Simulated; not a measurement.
**How far is this TaN from the hull?**

All numbers below come from DFT PBE, scalar-relativistic, plane waves, PAW. All cells share a 420 eV cutoff and Γ-centred k meshes spaced at most about 0.3 Å⁻¹ (about 0.25 or finer for metals, 2π included). No spin polarisation.

Formation energies are uncorrected and refer to the elements' standard structures at the same level (N₂ as a molecule).

These are static total energies at zero pressure. Spin–orbit coupling, which can matter for Ta, is left out.

The competitors are the elements and 7 reference phases of this chemical system (from databases or known types: Ta2N, Ta3N, Ta3N5, Ta4N3, Ta4N5, Ta5N6, TaN), relaxed at the same level; other known phases may be missing.

The candidate was reached from: random cell.

```
CELL_PARAMETERS angstrom
2.96244 0.00000 0.00000
0.00000 2.96244 0.00000
0.00000 0.00000 3.09187
ATOMIC_POSITIONS crystal
Ta 0.00000 0.00000 0.50000
N 0.50000 0.50000 0.50000
```

Question: Where does it stand against these competitors?

Answer: Not the lowest form: another structure of the same formula lies lower. Its formation energy is -0.648 eV/atom. The lowest competing phase at this composition is this:

```json
{"phase": "TaN", "space group": "P-62m (No. 189)", "source": "Materials Project", "share of atoms": "1.0000", "ΔE_f (eV/atom)": "-1.164"}
```

The candidate lies 0.52 eV/atom above this phase. The candidate matches no cell in the subsets of the Crystallography Open Database and the Materials Project at hand. A phase this far over the hull is unlikely to be made.
